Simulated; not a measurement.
HfS:
```yaml
crystal:
  lattice:
    - [3.39726, 0.00000, 0.00000]
    - [-1.69863, 2.94212, 0.00000]
    - [0.00000, 0.00000, 3.45319]
  atoms:
    - { symbol: Hf, position: [0.00000, 0.00000, 0.00000] }
    - { symbol: S, position: [0.66667, 0.33333, 0.50000] }
```

Relaxed with PBE. Special points in fractions of this cell's reciprocal vectors: Γ (0.000, 0.000, 0.000); M (0.500, 0.000, 0.000); K (0.333, 0.333, 0.000); A (0.000, 0.000, 0.500); L (0.500, 0.000, 0.500); H (0.333, 0.333, 0.500).

List the band energies nearest the Fermi level at these points for DFT-PBE with PAW potentials.

In eV from the Fermi level; about four levels below and three above (degenerate sets whole), none deeper than 8.9 eV; points with the same levels are listed once.

| k | below | above |
|---|---|---|
| Γ | -4.06 -4.06 -3.92 -3.16 | 1.42 2.46 2.46 |
| M | -8.15 -5.13 -3.79 -2.56 | 1.43 3.30 3.42 |
| K | -7.51 -6.15 -5.09 -0.07 | 0.46 1.24 1.61 |
| A | -3.62 -3.62 -0.07 -0.07 | 1.96 1.96 2.04 |
| L | -6.93 -6.65 -5.20 -1.22 | 2.55 3.72 3.92 |
| H | -7.27 -6.60 -5.21 -0.41 | 2.35 3.71 4.02 |

Space group P-6m2. The workflow started from a Materials Project entry (that database holds measured and hypothetical structures alike); the Crystallography Open Database copy checked does not list it. Its standing as an ambient phase is unchecked. Symmetry was held in the PBE relaxation; whether a distortion lowers the energy is not shown. The run is not spin-polarised. A small band overlap can be real or an error of a semilocal functional. Scalar-relativistic: spin–orbit coupling is off unless named, which matters more the heavier the elements.

Potentials: the later of the program's two PAW sets.
